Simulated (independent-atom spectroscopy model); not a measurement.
## X-ray reflectivity of HfO₂ / Si

Simulated: specular X-ray reflectivity by Parratt recursion with Névot-Croce roughness and Henke factors; no beam divergence or background; θ is the grazing angle of incidence, not 2θ. Photon energy 8047.8 eV; layers from the top.

```
layer  density (g/cm³)  thickness (nm)  roughness of its top (nm)
 HfO₂             9.08            2.18                       0.73
   Si             2.33       substrate                       0.69
```

```tsv
θ (°)	log₁₀ R
0.1	-0.02
0.15	-0.03
0.2	-0.06
0.25	-0.53
0.3	-0.83
0.35	-1.05
0.4	-1.22
0.45	-1.37
0.5	-1.51
0.55	-1.65
0.6	-1.77
0.65	-1.90
0.7	-2.02
0.75	-2.14
0.8	-2.26
0.85	-2.38
0.9	-2.51
0.95	-2.63
1	-2.76
1.05	-2.89
1.1	-3.02
1.15	-3.16
1.2	-3.30
1.25	-3.45
1.3	-3.60
1.35	-3.76
1.4	-3.92
1.45	-4.09
1.5	-4.26
1.55	-4.45
1.6	-4.64
1.65	-4.85
1.7	-5.07
1.75	-5.31
1.8	-5.57
1.85	-5.87
1.9	-6.20
1.95	-6.59
2	-7.08
2.05	-7.64
2.1	-7.73
2.15	-7.44
2.2	-7.23
2.25	-7.12
2.3	-7.06
2.35	-7.05
2.4	-7.06
2.45	-7.10
2.5	-7.15
2.55	-7.22
```

The reflectivity stays below one half from 0.25° on. Away from its ends the grid shows 1 minimum deeper than 0.02 in log₁₀ R, and log₁₀ R is -7.2 at 2.55°.
